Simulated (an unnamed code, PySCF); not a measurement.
A molecule has these computed properties:

| Property | Result |
|---|---|
| orbital gap (B3LYP/def2-TZVPD, PySCF; gas phase, geometry PBE0-D3(BJ)/def2-TZVP) | 2.90 eV |
| highest occupied level (M06-2X/def2-TZVPD, PySCF; gas phase, geometry PBE0-D3(BJ)/def2-TZVP) | -15.41 eV |
| highest occupied level (PBE/def2-TZVPD, PySCF; gas phase, geometry PBE0-D3(BJ)/def2-TZVP) | -13.15 eV |
| orbital gap (PBE/def2-TZVPD, PySCF; gas phase, geometry PBE0-D3(BJ)/def2-TZVP) | 1.45 eV |
| vertical electron affinity (to the doublet; negative means unbound) (RI-MP2/CBS(def2-TZVPPD,def2-QZVPPD)+[CCSD(T)-MP2]/def2-TZVPPD, the unnamed code; geometry B3LYP-D3(BJ)/def2-TZVP (unnamed code). Frozen core, no spin-orbit coupling) | 8.56 eV |
| orbital gap (CAM-B3LYP/def2-TZVPD, PySCF; gas phase, geometry PBE0-D3(BJ)/def2-TZVP) | 5.65 eV |
| mean static polarisability (CAM-B3LYP/def2-TZVPD, PySCF; gas phase, geometry PBE0-D3(BJ)/def2-TZVP) | 37.8 bohr³ |
| mean static polarisability (PBE/def2-TZVPD, PySCF; gas phase, geometry PBE0-D3(BJ)/def2-TZVP) | 38.9 bohr³ |
| orbital gap (M06-2X/def2-TZVPD, PySCF; gas phase, geometry PBE0-D3(BJ)/def2-TZVP) | 5.29 eV |

Question: To which candidate do these values belong?
A. H3NZn (SMILES [NH2][ZnH])
B. HBeBrO (SMILES [OH][Be][Br])
C. BrZn+ (SMILES [Zn+][Br])
D. Cl2Zn (SMILES [Cl][Zn][Cl])

Answer: C, BrZn+ (SMILES [Zn+][Br]). The others differ: H3NZn (SMILES [NH2][ZnH]) has orbital gap 4.44 eV (PBE/def2-TZVPD, PySCF) and highest occupied level -5.52 eV (PBE/def2-TZVPD, PySCF); HBeBrO (SMILES [OH][Be][Br]) has orbital gap 6.03 eV (PBE/def2-TZVPD, PySCF) and highest occupied level -7.34 eV (PBE/def2-TZVPD, PySCF); Cl2Zn (SMILES [Cl][Zn][Cl]) has orbital gap 5.12 eV (PBE/def2-TZVPD, PySCF; gas phase, geometry PBE-D3(BJ)/def2-TZVP) and highest occupied level -7.82 eV (PBE/def2-TZVPD, PySCF; gas phase, geometry PBE-D3(BJ)/def2-TZVP).

The unnamed code is a program for electronic structure.
